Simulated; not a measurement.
Relaxed polymorphs of GaSb. All values below come from r2SCAN (plane waves to 500 eV, PAW, scalar-relativistic). One row is withheld; estimate it from its structure type, its coordination and the trend of the others.

| structure | coordination | E − E(first row) (eV/atom) | V (Å³/atom) | gap (eV, no SOC) |
|---|---|---|---|---|
| F-43m, cF8, zinc blende type | Sb 4 (tetrahedral), Ga 4 (tetrahedral) | 0.000 | 28.82 | 0.41 |
| P6₂22, hP6 | – | 0.17 | 26.14 | 0.00 |
| P6₃mc, hP4, wurtzite type | Ga 4 (tetrahedral), Sb 4 (tetrahedral) | 0.013 | 28.82 | 0.40 |
| P6₃mc, hP12, AFLOW prototype AB_hP12_186_a2b_a2b (B6, as in SiC) | – | 0.004 | 28.82 | 0.41 |
| Fm-3m, cF8, rock salt type | Ga 6 (octahedral), Sb 6 (octahedral) | 0.30 | 23.64 | 0.00 |
| P6₃/mmc, hP4, NiAs type | Ga 6 (octahedral), Sb 6 (trigonal prismatic) | 0.33 | 23.84 | 0.00 |
| P6₃mc, hP8, AFLOW prototype AB_hP8_186_ab_ab (B5, as in SiC) | – | 0.006 | 28.80 | 0.42 |
| P6₃/mmc, hP8, AFLOW prototype AB_hP8_194_ad_f (B_i, as in TiAs) | – | ? | ? | ? |

Fill in the missing entries.


- P6₃/mmc, hP8, AFLOW prototype AB_hP8_194_ad_f (B_i, as in TiAs), E − E(first row) (eV/atom): 0.32
- P6₃/mmc, hP8, AFLOW prototype AB_hP8_194_ad_f (B_i, as in TiAs), V (Å³/atom): 23.78
- P6₃/mmc, hP8, AFLOW prototype AB_hP8_194_ad_f (B_i, as in TiAs), gap (eV, no SOC): 0.00

The withheld cell: P6₃/mmc (No. 194), hP8, AFLOW prototype AB_hP8_194_ad_f (B_i, as in TiAs); a = b = 3.9879 Å, c = 13.8116 Å, α = β = 90.00°, γ = 120.00°; Ga 4f (0.333, 0.667, 0.125); Sb 2a (0.000, 0.000, 0.000); Sb 2d (0.667, 0.333, 0.250). Coordination numbers (neighbours up to the widest gap in distance over summed covalent radii, below 1.35; n+m marks a second, longer set; metal–metal contacts left out).

1 run with a doubtful electronic state, a coarser numerical grid, an end not at rest or a source that can't be used is left out. 1 generated cell of layers, chains or molecules, poorly bound without dispersion, is left out. Each run could gain symmetry but not lose that of its start, so entries can be saddle points. From databases, or of a type measured for this composition: F-43m, cF8, zinc blende type; the others are generated cells (placed on structure types, drawn at random, substituted or restacked) that were not matched to a known phase here. Energies are at zero temperature and pressure, without zero-point motion. No spin polarisation in the result. Spin-orbit coupling is missing; with elements this heavy it can move band edges by tenths of an eV or more. Gaps of cells over 8 atoms come from the SCF mesh and high-symmetry points alone.
